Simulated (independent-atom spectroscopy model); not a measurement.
**X-ray reflectivity of ZnSe / SiO₂ / Hf / Al / Al₂O₃**

Calculated: specular X-ray reflectivity by Parratt recursion with Névot-Croce roughness and Henke factors; no beam divergence or background; θ is the grazing angle of incidence, not 2θ. Photon energy 10000 eV; layers from the top.

| layer | density (g/cm³) | thickness (nm) | roughness of its top (nm) |
| --- | --- | --- | --- |
| ZnSe | 5.2 | 9.9 | 0.34 |
| SiO₂ | 1.87 | 52.2 | 0.56 |
| Hf | 12.02 | 5.36 | 0.81 |
| Al | 2.31 | 9.9 | 0.46 |
| Al₂O₃ | 3.95 | substrate | 0.21 |

(θ (°), log₁₀ R): (0.060, -0.02), (0.070, -0.02), (0.080, -0.02), (0.090, -0.03), (0.100, -0.03), (0.110, -0.03), (0.120, -0.04), (0.130, -0.04), (0.140, -0.05), (0.150, -0.06), (0.160, -0.07), (0.170, -0.40), (0.180, -0.09), (0.190, -0.16), (0.200, -0.15), (0.210, -0.11), (0.220, -0.20), (0.230, -0.35), (0.240, -0.31), (0.250, -0.16), (0.260, -0.23), (0.270, -0.58), (0.280, -0.96), (0.290, -0.28), (0.300, -0.29), (0.310, -0.49), (0.320, -1.29), (0.330, -0.82), (0.340, -0.50), (0.350, -0.54), (0.360, -0.84), (0.370, -1.37), (0.380, -1.07), (0.390, -0.85), (0.400, -0.91), (0.410, -1.16), (0.420, -1.35), (0.430, -1.19), (0.440, -1.10), (0.450, -1.22), (0.460, -1.47), (0.470, -1.44), (0.480, -1.22), (0.490, -1.19), (0.500, -1.39), (0.510, -1.84), (0.520, -1.74), (0.530, -1.40), (0.540, -1.33), (0.550, -1.54), (0.560, -2.18), (0.570, -2.42), (0.580, -1.79), (0.590, -1.64), (0.600, -1.80), (0.610, -2.36), (0.620, -4.84), (0.630, -2.48), (0.640, -2.17), (0.650, -2.23)

The reflectivity stays below one half from 0.31° on. Away from its ends the grid shows 11 minima deeper than 0.02 in log₁₀ R, and log₁₀ R is -2.2 at 0.65°.
